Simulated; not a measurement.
**Computed properties of Lu**

Lu:
```yaml
crystal:
  lattice:
    - [1.73620, 1.00240, 8.43870]
    - [-1.73620, 1.00240, 8.43870]
    - [0.00000, -2.00479, 8.43870]
  atoms:
    - { symbol: Lu, position: [0.00000, 0.00000, 0.00000] }
    - { symbol: Lu, position: [0.77847, 0.77847, 0.77847] }
    - { symbol: Lu, position: [0.22153, 0.22153, 0.22153] }
```

Space group R-3m (No. 166), 9R (Sm type); conventional cell a = b = 3.4724 Å, c = 25.3161 Å, α = β = 90.00°, γ = 120.00°.

Method: r²SCAN in a plane-wave PAW code. Structure relaxed to zero pressure with the same functional. Other levels are named where they apply.

Cell and energy:

- Volume per atom: 29.37 Å³
- Density: 9.89 g/cm³

Electronic structure:

- Electronic character: metallic (no gap)
- Density of states at the Fermi level: 0.97 states/eV per atom (mean over ±0.08 eV)

Magnetism:

- Magnetic order = ferromagnetic
- Net moment = 0.51 μB per atom

The first step of the workflow began from a Materials Project structure, measured or hypothetical; the Crystallography Open Database copy checked does not list it. It is not the phase usual at ambient conditions (space group No. 194). Symmetry was held in the r²SCAN relaxation; its stability against distortions is not shown here. Magnetic state: the run started spin-polarised and ended ferromagnetic, the only order run, not a proven ground state. Ordinary hcp Lu, with its full 4f shell, is a Pauli paramagnet, and r²SCAN tends to overestimate magnetism in metals, so the moment may come from the functional. Other orbital occupations within this spin state were not tried. Axis ratios of metals converge slowly with the k-mesh, so a and c are less sure than the volume. Scalar-relativistic: spin–orbit coupling is off unless named, which matters more the heavier the elements.

Potentials: the later of the program's two PAW sets.
